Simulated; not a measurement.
**Stress against strain in Ag**

```
CELL_PARAMETERS angstrom
2.88620 0.00000 0.00000
-1.44310 2.49952 0.00000
0.00000 0.00000 10.00000
ATOMIC_POSITIONS crystal
Ag 0.33333 0.66667 0.25000
Ag 0.66667 0.33333 0.75000
Ag 0.00000 0.00000 0.00000
Ag 0.00000 0.00000 0.50000
```

Atom numbers follow the list: Ag1, Ag2, Ag3, Ag4.

Conventional cell: a = 2.886 Å, b = 2.886 Å, c = 10.000 Å, α = 90.00°, β = 90.00°, γ = 120.00°. Ag (atom 1) has 12 Ag at 2.89 to 3.00 Å as nearest neighbours. Ag (atom 3) has 12 Ag at 2.89 to 3.00 Å as nearest neighbours.

The cell comes from COD entry 1509194, which wasn't checked; take it as a given geometry.

Method: DFT, LDA, all-electron LAPW, scalar-relativistic.

Settings: a Γ-centred 14×14×4 k mesh, Fermi–Dirac smearing of 0.08 eV, basis error target 0.5 meV/atom, no spin polarisation.

The strain is applied along the Cartesian axes of the cell as listed (γ is the engineering shear, twice εxy = εyz = εzx). Fractional coordinates are held (clamped ions).

σ is the change of stress from the unstrained cell, whose pressure is -11.22 GPa (positive in compression); in σ tension is positive, so slopes are stress–strain coefficients at that pressure. In a metal the k mesh adds noise.

Only quantities that a quadratic follows smoothly over the whole series are listed; rougher ones are left out.

```
      γ  σxy (GPa)  σyz (GPa)
-0.0300      -0.64      -0.37
-0.0200      -0.42      -0.25
 0.0000       0.00       0.00
 0.0100       0.21       0.13
 0.0200       0.44       0.27
 0.0300       0.68       0.42
```

**Question.** Fit the series and read off the stiffness at zero strain.

**Answer.** Least-squares fits y = p0 + p1 x + p2 x² to the rows give σxy (GPa): p1 = 21.8, p2 = 27; σyz (GPa): p1 = 13.1, p2 = 30.

**Question.** One run, at γ = -0.0100, is withheld. Predict its row.

**Answer.** The fits give -0.22, -0.13; the run gave -0.20, -0.12.

Timing: 7 timed runs behind this (inputs of 4 atoms) took 87 s to 6 min of wall time each (median 5.8 min), on one thread of Arm Neoverse V2. Launch command: `dft run input.yaml --threads 1 --pin off --max-ram 6144MiB --backend cpu --events-out ev --progress --plain --runs-dir out`. The hosts were shared, and the program was a development build.
